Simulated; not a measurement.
ZrGe₂:
```
CELL_PARAMETERS angstrom
      1.92315    -7.56570     0.00000
      1.92315     7.56570     0.00000
      0.00000     0.00000     3.80918
ATOMIC_POSITIONS crystal
  Ge 0.25025 0.74975 0.75000
  Ge 0.74975 0.25025 0.25000
  Zr 0.89530 0.10470 0.75000
  Zr 0.10470 0.89530 0.25000
  Ge 0.55952 0.44048 0.75000
  Ge 0.44048 0.55952 0.25000
```

Relaxed with PBE. Special points in fractions of this cell's reciprocal vectors: Γ (0.000, 0.000, 0.000); Y (-0.500, 0.500, 0.000); C0 (-0.266, 0.734, 0.000); Σ0 (0.266, 0.266, 0.000); Z (0.000, 0.000, 0.500); A0 (0.266, 0.266, 0.500); E0 (-0.266, 0.734, 0.500); T (-0.500, 0.500, 0.500); S (0.000, 0.500, 0.000); R (0.000, 0.500, 0.500).

List the band energies nearest the Fermi level at these points for plane-wave PAW PBE.

In eV from the Fermi level; about four levels below and three above (degenerate sets whole), none deeper than 8.9 eV; points with the same levels are listed once.

```
k                     below                above
--  -----------------------  -------------------
Γ   -2.08 -2.00 -1.98 -0.31       1.17 1.39 1.46
Y   -2.13 -1.74 -1.37 -0.12       1.14 1.14 1.43
C0  -1.30 -0.63 -0.34 -0.02       0.90 1.10 1.93
Z   -2.33 -2.33 -1.61 -1.61  0.07 0.07 0.35 0.35
A0  -3.05 -3.05 -2.18 -2.18  2.01 2.01 2.55 2.55
T   -0.57 -0.57 -0.07 -0.07  2.16 2.16 2.68 2.68
S   -1.40 -0.55 -0.30 -0.12       0.60 1.12 2.04
R   -3.03 -3.03 -2.18 -2.18  2.05 2.05 2.59 2.59
```

Space group Cmcm. The workflow started from an entry of the Crystallography Open Database (COD). Its standing as an ambient phase is unchecked. The PBE relaxation kept the symmetry of its start; whether a distortion lowers the energy is not shown. The run is not spin-polarised. Spin–orbit coupling is left out wherever it is not named.

Potentials: the later of the program's two PAW sets.
